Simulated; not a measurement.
The relaxed structure here is a generated cell of Ru: the first start was made by placing the elements on the sites of a structure type, and the end was not matched to a known phase here, so it may be hypothetical. Known forms of Ru include space group No. 194.

A relaxed structure of Ru. Space group Pa-3 (No. 205). Calculation: PBEsol (plane waves to 420 eV, PAW, scalar-relativistic).

```cif
data_Ru8
_chemical_formula_sum 'Ru8'
_space_group_name_H-M_alt 'Pa-3'
_space_group_IT_number 205
_space_group_name_Hall '-P 2ac 2ab 3'
_cell_length_a 4.80289
_cell_length_b 4.80289
_cell_length_c 4.80289
_cell_angle_alpha 90.000
_cell_angle_beta 90.000
_cell_angle_gamma 90.000
loop_
_atom_site_label
_atom_site_type_symbol
_atom_site_symmetry_multiplicity
_atom_site_Wyckoff_symbol
_atom_site_fract_x
_atom_site_fract_y
_atom_site_fract_z
_atom_site_occupancy
Ru1 Ru 8 c 0.14896 0.14896 0.14896 1
```

```yaml
volume_per_atom: 13.85 Å³
density: 12.12 g/cm³
band_gap: no gap (metallic)
Density of states at the Fermi level: about 1.1 states/eV/atom (0.05 eV Fermi–Dirac broadening, 10×10×10 k-mesh)
shortest_distances: Ru–Ru 2.48 Å
k-mesh: 10×10×10
```

Band energies at high-symmetry points (eV from the Fermi level; labels of this space group; no spin-orbit coupling), from −5 eV up to 1.5 eV:

```json
[
 {"point": "Γ", "energies": "-4.89 -4.89 -4.89 -4.26 -4.26 -4.26 -4.07 -4.07 -4.07 -3.55 -3.55 -3.08 -2.82 -2.77 -2.77 -2.77 -2.37 -2.37 -2.37 -2.37 -2.37 -1.53 -1.53 -1.53 -0.59 -0.59 -0.59 -0.37 -0.37 -0.37 0.12 0.12 1.00 1.00 1.00 1.32 1.32"},
 {"point": "X", "energies": "-4.28 -4.28 -3.79 -3.79 -3.76 -3.76 -3.65 -3.65 -2.96 -2.96 -2.85 -2.85 -2.53 -2.53 -2.21 -2.21 -1.30 -1.30 -0.77 -0.77 -0.76 -0.76 -0.33 -0.33 -0.20 -0.20 0.78 0.78 1.04 1.04 1.45 1.45"},
 {"point": "M", "energies": "-4.78 -4.78 -4.78 -4.78 -3.46 -3.46 -3.46 -3.46 -2.72 -2.72 -2.72 -2.72 -2.20 -2.20 -2.20 -2.20 -1.36 -1.36 -1.36 -1.36 -0.32 -0.32 -0.32 -0.32 0.62 0.62 0.62 0.62 1.42 1.42 1.42 1.42"},
 {"point": "R", "energies": "-3.46 -3.46 -3.46 -3.46 -3.14 -3.14 -3.14 -3.14 -2.54 -2.54 -2.54 -2.54 -0.42 -0.42 -0.42 -0.42 0.38 0.38 0.38 0.38 0.95 0.95 0.95 0.95 1.05 1.05 1.05 1.05"},
 {"point": "X1", "energies": "-4.28 -4.28 -3.79 -3.79 -3.76 -3.76 -3.65 -3.65 -2.96 -2.96 -2.85 -2.85 -2.53 -2.53 -2.21 -2.21 -1.30 -1.30 -0.77 -0.77 -0.76 -0.76 -0.33 -0.33 -0.20 -0.20 0.78 0.78 1.04 1.04 1.45 1.45"}
]
```

No spin polarisation in the result.

The run could not lose the symmetry of its start: the end is stationary, and may be a saddle point rather than a minimum.
